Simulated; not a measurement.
InP in space group P4_2/mnm (No. 136; In on 4g, P on 4f) at seven volumes, r²SCAN (plane waves, PAW), shape and atoms relaxed at each. One row is withheld.

```csv
V (Å³/atom),P (GPa),gap on the k-mesh (eV)
24.710,7.15,1.62
25.525,?,?
26.339,2.02,1.33
27.154,0.00,1.16
27.969,-1.72,1.00
28.783,-3.19,0.83
29.598,-4.43,0.67
```

Q: Fit the shown pressures and predict the withheld one.

A: P = (3/2)B₀(x^(7/2) − x^(5/2))[1 + (3/4)(B′ − 4)(x − 1)] with x = (V₀/V)^(2/3). Least squares on the six rows gives V₀ = 27.154 Å³/atom, B₀ = 61.9 GPa, B′ = 4.29. At V = 25.525, x = 1.0421 and P = 4.37 GPa. The run itself gave 4.40 GPa.

Q: Do the same for the gap.

A: A parabola in y = ln(V/V₀) gives E_g = 1.16 + (-5.3)y + (-5)y² eV; at y = -0.0619 that is 1.47 eV. The run gave 1.50 eV.

The start of the workflow was typed in or built on a structure type; neither database checked (COD, Materials Project) lists it. It is not the phase usual at ambient conditions (space group No. 216). The r²SCAN relaxation kept the symmetry of its start; whether a distortion lowers the energy is not shown. The volume moved by 22 % from the start of the relaxation. Spin–orbit coupling is left out wherever it is not named.

Potentials: the earlier of the program's two PAW sets. The files were generated under PBE; for other functionals the program regenerates the frozen cores, and for LDA and PBEsol the local potential too.
